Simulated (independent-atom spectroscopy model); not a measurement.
# Photoelectron survey of Si

Material: Si, density 2.33 g/cm³ (nominal value). Peak areas are calculated for a homogeneous solid (computed cross sections, dipole angular factors, TPP-2M paths, tabulated binding energies of the elements, no chemical shifts). The TPP-2M gap parameter is 1.1 eV. At this photon energy non-dipole terms are ignored and TPP-2M is extrapolated. Listed are full shells bound by more than 14 eV, with kinetic energy above 150 eV and area above 1 % of the strongest (a doublet is listed only if both partners pass the cuts on binding and kinetic energy, and then whole if its stronger partner passes 1 %); Auger lines and the 2s levels of N, O and F are left out, and shallow levels are bands in real solids.

Conditions: photon energy 2984.3 eV, 60° between source and analyser.

```csv
binding energy (eV),assignment,relative intensity
99.2,Si 2p3/2,3.2
99.8,Si 2p1/2,1.6
149.7,Si 2s,11.9
1839.0,Si 1s,100.0
```
